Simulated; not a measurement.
How far is this GePd₂ from the hull?

The calculation used an electronic-structure code, DFT PBE, scalar-relativistic, plane waves, PAW. All cells share a 420 eV cutoff and Γ-centred k meshes spaced at most about 0.3 Å⁻¹ (about 0.25 or finer for metals, 2π included). No spin polarisation.

Formation energies are uncorrected and refer to the elements' standard structures at the same level.

All energies are static (0 K, no zero-point motion).

The competitors are the elements and 5 reference phases of this chemical system (from databases or known types: Ge8Pd21, GePd, GePd2, GePd3, GePd5), relaxed at the same level; other known phases may be missing.

The candidate was reached from: random cell.

Space group P-3m1 (No. 164). a = 4.170 Å, b = 4.170 Å, c = 3.127 Å, α = 90.00°, β = 90.00°, γ = 120.00°
```csv
atom,site,symmetry,x,y,z
Ge,1b,-3m.,0.0000,0.0000,0.5000
Pd,2d,3m.,0.3333,0.6667,0.7557
```

**Question.** Is it stable, and against what?

**Answer.** Not the lowest form: another structure of the same formula lies lower. Its formation energy is -0.446 eV/atom. The lowest competing phase at this composition is this:

```
phase      space group             source  share of atoms  ΔE_f (eV/atom)
GePd2  P-62m (No. 189)  Materials Project          1.0000          -0.534
```

The candidate lies 88 meV/atom above this phase. The candidate matches no cell in the subsets of the Crystallography Open Database and the Materials Project at hand. It is metastable at best. Whether it is a true minimum wasn't tested by phonons.
